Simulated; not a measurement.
BaO (rock salt)

```
CELL_PARAMETERS angstrom
      0.00000     2.77200     2.77200
      2.77200     0.00000     2.77200
      2.77200     2.77200     0.00000
ATOMIC_POSITIONS crystal
  O  0.00000 0.00000 0.00000
  Ba 0.50000 0.50000 0.50000
```

The slice is a {111} plane (indices of the conventional cell) through the point (0.500, 0.500, 0.500) (fractional), spanned by u = [100] and v = [-1 2 0] in vectors of this cell: u (3.92 Å) and v (6.79 Å, at 90° to u). It covers one period; positions are fractions (u, v).

Computed with r2SCAN (plane waves to 500 eV, PAW, scalar-relativistic). k mesh 10×10×10. These are valence fields of a PAW run, semicore shells included where kept as valence: close to a nucleus they are smooth pseudo fields. BaO was relaxed with its symmetry unable to fall.

Question: Sketch the valence electron density on this plane as a map.

Answer: 
```
|**%%@@@@%%++::      ::++%%@@@@%%|
|@@@@@@@@##==::      ::==##@@@@@@|
|@@@@@@##++--..      ..--++##@@@@|
|%%%%##++--::          ::--++##%%|
|++++==--::              ::--==++|
|--::::..                  ..::::|
|....          ......          ..|
|          ..::::--::::..        |
|        ::--==++++++==--::      |
|      ::--++##%%%%%%##++--::    |
|    ..--++##@@@@@@@@@@##++--..  |
|    ::==##@@@@@@@@@@@@@@##==::  |
|    ::++%%@@@@%%**%%@@@@%%++::  |
|    ::++%%@@@@**==**@@@@%%++::  |
|    ::++%%@@@@%%**%%@@@@%%++::  |
|    ::==##@@@@@@@@@@@@@@##==::  |
|    ..--++##@@@@@@@@@@##++--..  |
|      ::--++##%%%%%%##++--::    |
|        ::--==++++++==--::      |
|          ..::::--::::..        |
|....          ......          ..|
|--::::..                  ..::::|
|++++==--::              ::--==++|
|%%%%##++--::          ::--++##%%|
|@@@@@@##++--..      ..--++##@@@@|
|@@@@@@@@##==::      ::==##@@@@@@|
|**%%@@@@%%++::      ::++%%@@@@%%|
|==**@@@@%%++::      ::++%%@@@@**|
```
Scale: ten equal steps from -1.36 (start of ' ') to 0.15 (end of '@'), in the order ' .:-=+*#%@'. Values: log₁₀ of the valence density in e/Å³. The map has 16 points along u (two characters each, u = 0 at the left) and 28 along v (v = 0 in the bottom row). The scale is logarithmic, as a density can span decades between atoms and voids.
